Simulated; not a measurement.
Q: Each is relaxed and computed with PBEsol in a plane-wave PAW code. Which is the only metal?
(A) ZnCu2GeS4, I-4 (Pearson symbol tI16)
(B) Ge3N4, P6_3/m (Ge on 6h, N on 6h, N on 2c)
(C) Ge2Pt, MoSi2 or CaC2 type
(D) SiGe, wurtzite

A: C, Ge2Pt, MoSi2 or CaC2 type. Ge2Pt: metal; Ge3N4: gap 2.09 eV (direct); ZnCu2GeS4: gap 0.60 eV (direct); SiGe: gap 0.35 eV (indirect). Constructed cells (a structure type filled with these elements, in neither database checked): Ge2Pt, MoSi2 or CaC2 type. Standing as an ambient phase not checked: SiGe, wurtzite. All cells were relaxed under the symmetry of their starts (and spin orders); stability against distortions was not tested throughout. Rows with no word on spin ran without spin polarisation. Scalar-relativistic: spin–orbit coupling is off unless named, which matters more the heavier the elements.

Potentials: the later of the program's two PAW sets.
